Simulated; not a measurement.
Input:

Input:
```yaml
crystal:
  lattice:
    - [1.4469711261, 0.8354091691, 5.4655006612]
    - [-1.4469711261, 0.8354091691, 5.4655006612]
    - [0.0, -1.6708183383, 5.4655006612]
  atoms:
    - { symbol: Cd, position: [0.0, 0.0, 0.0] }
    - { symbol: Si, position: [0.5, 0.5, 0.5] }
    - { symbol: N, position: [0.7737380248, 0.7737380248, 0.7737380248] }
    - { symbol: N, position: [0.2262619752, 0.2262619752, 0.2262619752] }
kpoints:
  mp_grid: { grid: [11, 11, 11] }
  band_path:
    path:
      - [[0.0, 0.0, 0.0], [0.5, 0.5, 0.5], [0.8177576427, 0.1822423573, 0.5]]  # Γ-T-H_2
      - [[0.5, -0.1822423573, 0.1822423573], [0.5, 0.0, 0.0], [0.0, 0.0, 0.0], [0.3411211787, -0.3411211787, 0.0]]  # H_0-L-Γ-S_0
      - [[0.6588788213, 0.0, 0.3411211787], [0.5, 0.0, 0.5], [0.0, 0.0, 0.0]]  # S_2-F-Γ
      - [VBM, CBM]
    npoints: 16
basis: { xc_grid: 2 }
hamiltonian:
  xc: pbesol
  pseudopotentials: { paw: { folder: ./paw }, kind: paw }
scf:
  n_extra_bands: 8
  convergence: { dr2_threshold: 0.0000000001 }
  occupations: { method: fixed }
checkpoint: { write: static.run }
output:
  forces: true
  stress: true
  eigenvalues: true
  cutoff_correction: 700 eV
  dos:
    e_range: [-15.0, 12.0]
    de: 0.05
    nscf_kmesh: { grid: [17, 17, 17] }
    projected: { site_lists: { cell: [Cd, N, Si] } }
```

Output (shortened):

```
basis.fft_grid_basis auto: the FFT boxes are laid along the combinations [[1, 0, -1], [0, 1, -1], [0, 0, 1]] of the cell's own vectors, 2.894, 2.894 and 5.715 …
Pseudopotential: Cd, paw, valence charge 20
Pseudopotential: Si, paw, valence charge 4
Pseudopotential: N, paw, valence charge 5
Functional definition: PBEsol
Crystal: 4 atoms, lattice volume = 39.641 Å³
Basis set: ecut = 420 eV, 781 PW (Γ), FFT grids on a1−a3, a2−a3, a3, exchange–correlation on 40×40×80 points (8 copies of the dense FFT grid, shifted against one another)
Bands: 25, of which v1, the nominal top of the filled ones, is band 17 counted from 1 (16 counted from 0)
Symmetry: 12 space group operations
Space group: R-3m (ITA 166), of the structure as read, at distance tolerance 3.4e-5 Å
k-points: 146 of 1331
SCF iter   1: F=—  HF=-9564.521131 eV  |F-HF|=—  |Δ(HF+E_count)|=         —  Δρ=8.44e-2  dr2=2.90e0  ethr=3.10e-3  ⟨swp⟩=4.6  Hψ=13689  notcnv=0  defer=729
preconditioner: auto → none
SCF iter   2: F=—  HF=-9563.721636 eV  |F-HF|=—  |Δ(HF+E_count)|=   7.99e-1  Δρ=3.99e-2  dr2=3.84e-1  ethr=3.10e-3  ⟨swp⟩=2.9  Hψ=7354  notcnv=0  defer=829
SCF iter   3: F=—  HF=-9563.636781 eV  |F-HF|=—  |Δ(HF+E_count)|=   8.49e-2  Δρ=1.71e-2  dr2=5.30e-2  ethr=1.13e-3  ⟨swp⟩=2.3  Hψ=4943  notcnv=0  defer=868
SCF iter   4: F=—  HF=-9563.644546 eV  |F-HF|=—  |Δ(HF+E_count)|=   7.77e-3  Δρ=6.76e-3  dr2=4.24e-2  ethr=1.56e-4  ⟨swp⟩=2.6  Hψ=5109  notcnv=0  defer=875
SCF iter   5: F=—  HF=-9563.634489 eV  |F-HF|=—  |Δ(HF+E_count)|=   1.01e-2  Δρ=8.46e-4  dr2=1.39e-4  ethr=1.25e-4  ⟨swp⟩=2.1  Hψ=4678  notcnv=0  defer=876
SCF iter   6: F=—  HF=-9563.634487 eV  |F-HF|=—  |Δ(HF+E_count)|=   2.39e-6  Δρ=2.86e-4  dr2=1.22e-5  ethr=4.08e-7  ⟨swp⟩=2.4  Hψ=6065  notcnv=0  defer=855
SCF iter   7: F=—  HF=-9563.634513 eV  |F-HF|=—  |Δ(HF+E_count)|=   2.64e-5  Δρ=5.44e-5  dr2=3.81e-7  ethr=3.58e-8  ⟨swp⟩=2.3  Hψ=5003  notcnv=0  defer=489
SCF iter   8: F=—  HF=-9563.634509 eV  |F-HF|=—  |Δ(HF+E_count)|=   3.95e-6  Δρ=5.89e-6  dr2=8.90e-9  ethr=1.12e-9  ⟨swp⟩=2.4  Hψ=5386  notcnv=0  defer=429
SCF iter   9: F=-9563.634509 eV  HF=-9563.634509 eV  |F-HF|=5.46e-12  |Δ(HF+E_count)|=   1.77e-9  Δρ=4.62e-7  dr2=3.30e-11  ethr=1.00e-12  ⟨swp⟩=9.5  Hψ=23214  notcnv=0
SCF 1 converged in 9 iterations: F = -9563.634509 eV  dr2 = 3.30e-11
NSCF: frozen V_eff on 32 k-points
NSCF: frozen V_eff on 32 k-points
NSCF: frozen V_eff on 32 k-points
NSCF: frozen V_eff on 32 k-points
NSCF: frozen V_eff on 32 k-points
NSCF: frozen V_eff on 3 k-points
NSCF: frozen V_eff on 27 k-points
NSCF: frozen V_eff on 14 k-points
NSCF: frozen V_eff on 4 k-points
NSCF: frozen V_eff on 10 k-points
NSCF: frozen V_eff on 8 k-points
NSCF: frozen V_eff on 14 k-points
NSCF: frozen V_eff on 7 k-points
NSCF: frozen V_eff on 1 k-points
NSCF: frozen V_eff on 7 k-points
NSCF: frozen V_eff on 8 k-points
NSCF: frozen V_eff on 18 k-points
NSCF: frozen V_eff on 10 k-points
NSCF: frozen V_eff on 1 k-points
NSCF: frozen V_eff on 4 k-points
NSCF: frozen V_eff on 132 k-points
NSCF: frozen V_eff on 489 k-points
SCF converged after 9 iterations
Free energy (F): -9563.634509 eV
Harris-Foulkes:  -9563.634509 eV  (|F-HF|=5.46e-12)
Internal energy: -9563.634509 eV  (E = F + TS)
E sigma→0 (E₀):  -9563.634509 eV
Estimated correction to a cutoff of 700 eV: -0.008064 eV
Fermi energy:    14.835875 eV
--- Per-component energies (eV) ---
  E_band       = -267.718739
  E_kinetic    = 747.156221
  E_local      = -3546.794482  (includes V_loc(G=0)·N_el)
  E_nonlocal   = 214.582666
  E_hartree    = 1657.236157
  E_xc         = -332.607270
  E_vxc        = -398.236165  (∫ρ·V_xc dr)
  E_paw        = -4773.911217  (= ΣΔE_a)
  E_vpaw       = -598.901371  (= ΣTr[D̂ρ^β])
  E_aug_tail   = 0.002178  (compensation charges beyond the density's cutoff)
  E_ewald      = -3529.728481
  E_core_change = 0.429719  (= ΣΔE_core)
  E_smearing   =  0.000000  (= −TS)
  E_closure    = 0.000000  (closes the sum)
  Σ components = -9563.634509   (vs F -9563.634509, Δ=0.00e0)
  [band-id]    e_kinetic+e_local+e_nonlocal+2·e_hartree+e_vxc+e_vpaw+e_augmentation_tail = -267.718639   (vs E_band -267.718739, Δ=9.95e-5)
--- Forces (eV/Å), atoms counted from 1 ---
  atom   1  Cd     0.00000000     0.00000000     0.00000000
  atom   2  Si     0.00000000     0.00000000     0.00000000
  atom   3  N      0.00000000     0.00000000    -0.00142252
  atom   4  N      0.00000000     0.00000000     0.00142252
  max |Σ_I F_I| component: 0.0 eV/Å
--- Stress (GPa, compression-positive) ---
        0.012793       0.000000       0.000000
        0.000000       0.012793       0.000000
        0.000000       0.000000       0.019376
  P = ⅓ Tr σ = 0.0150 GPa (0.150 kbar)
--- Band table (eV; the first three rows and the last of 146) ---
  k-point 0: bands = ["-87.2660", "-48.3879", "-48.3879", "-48.2851", "-3.3668", "0.4710", "5.1133", "6.1279", "6.1279", "7.0284", "7.0284", "7.0925", "13.4256", "13.5522", "13.5522", "14.1038", "14.1038", "16.1216", "20.3105", "21.8354", "24.1162", …
  k-point 1: bands = ["-87.2655", "-48.3942", "-48.3895", "-48.2844", "-3.2133", "0.5385", "5.2709", "6.0826", "6.2208", "6.9626", "7.0000", "7.2025", "12.2983", "13.2239", "13.3314", "14.0718", "14.2111", "16.5677", "20.8082", "21.7515", "24.4285", …
  k-point 2: bands = ["-87.2641", "-48.4110", "-48.3938", "-48.2825", "-2.7623", "0.7283", "5.5298", "6.1005", "6.4779", "6.7714", "6.9242", "7.5858", "10.5559", "12.1103", "12.6680", "14.1935", "14.2375", "17.1024", "21.1707", "22.0671", "25.0586", …
  k-point 145: bands = ["-87.2655", "-48.3942", "-48.3895", "-48.2844", "-3.0452", "-0.0049", "5.5886", "6.0621", "6.2225", "6.8398", "7.0108", "9.3151", "9.9240", "12.7596", "13.0209", "13.8357", "14.4047", "18.5495", "20.5216", "21.5286", "23.7825", …
```

Cost: very roughly 70 core-seconds on shared cores.

The start of the workflow was typed in or built on a structure type; neither database checked (COD, Materials Project) lists it. Its standing as an ambient phase is unchecked. Symmetry was held in the PBEsol relaxation; of distortions, only those at the zone centre were tested. Spin–orbit coupling is left out wherever it is not named.

Potentials: the earlier of the program's two PAW sets. The files were generated under PBE; for other functionals the program regenerates the frozen cores, and for LDA and PBEsol the local potential too.

The program is a plane-wave DFT code.
